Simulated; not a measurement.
Ag:
```yaml
crystal:
  lattice:
    - [5.22585, 0.00000, 0.00000]
    - [0.00000, 5.22585, 0.00000]
    - [0.00000, 0.00000, 5.22585]
  atoms:
    - { symbol: Ag, position: [0.00000, 0.00000, 0.00000] }
    - { symbol: Ag, position: [0.50000, 0.50000, 0.50000] }
    - { symbol: Ag, position: [0.25000, 0.00000, 0.50000] }
    - { symbol: Ag, position: [0.75000, 0.00000, 0.50000] }
    - { symbol: Ag, position: [0.50000, 0.25000, 0.00000] }
    - { symbol: Ag, position: [0.50000, 0.75000, 0.00000] }
    - { symbol: Ag, position: [0.00000, 0.50000, 0.25000] }
    - { symbol: Ag, position: [0.00000, 0.50000, 0.75000] }
```

Relaxed with r²SCAN. Special points in fractions of this cell's reciprocal vectors: Γ (0.000, 0.000, 0.000); X (0.000, 0.500, 0.000); M (0.500, 0.500, 0.000); R (0.500, 0.500, 0.500).

Task: List the band energies nearest the Fermi level at these points for the unnamed program at the r²SCAN level (PAW).

Result: In eV from the Fermi level; about four levels below and three above (degenerate sets whole), none deeper than 8.9 eV; points with the same levels are listed once.

```csv
k,below,above
Γ,-3.35 -3.35 -3.35 -0.10 -0.10 -0.10,0.98 0.98 1.08
X,-3.37 -3.37 -2.98 -2.98,1.02 1.02 1.13 1.13
M,-2.95 -2.89 -2.70 -2.70,1.49 2.82 2.82
R,-1.45 -1.45 -1.45 -1.45 -1.45 -1.45 -1.19 -1.19,10.65 10.65 10.65 10.65 10.65 10.65
```

Space group Pm-3n (A15 (β-W type)). The start of the workflow was typed in or built on a structure type; neither database checked (COD, Materials Project) lists it. It is not the phase usual at ambient conditions (space group No. 225). Symmetry was held in the r²SCAN relaxation. At this level the phase is mechanically unstable. No spin polarisation was allowed. Spin–orbit coupling is left out wherever it is not named.

Potentials: the later of the program's two PAW sets.
